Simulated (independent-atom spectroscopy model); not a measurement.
Na₃BeAlSi₂O₈: electron-excited X-ray lines

Material: Na₃BeAlSi₂O₈, density 2.588 g/cm³ (from a DFT-relaxed cell). Calculated thin-foil intensities (RBEB ionisation, xraylib yields and rates) for an ideal detector. Only a fixed set of main lines is modelled (Kα, Kβ; from Sc Lℓ, Lη, Lα, Lβ1-4,6,15, Lγ1-3; from Gd Mα and Mβ, which are rough), and Siegbahn partners within 80 eV are merged at their weighted mean. Lines under 0.5 % are left out.

Conditions: 80 keV beam, spectrum up to 20 keV.

Peaks as energy (keV) (assignment, relative intensity): 0.525 (O Kα1,2, 100.0), 1.041 (Na Kα1,2, 50.5), 1.487 (Al Kα1,2, 19.1), 1.740 (Si Kα1,2, 39.8), 1.836 (Si Kβ1,3, 1.1).

Task: How do the shares of the listed intensity compare with the atomic fractions?

Result: O: 47.5 % of the intensity, 53.3 % of the atoms; Na: 24.0 % of the intensity, 20.0 % of the atoms; Si: 19.5 % of the intensity, 13.3 % of the atoms; Al: 9.1 % of the intensity, 6.7 % of the atoms. Ionisation cross sections and fluorescence yields differ from line to line. No peak is listed for Be (not excited, outside the range or under the cut).
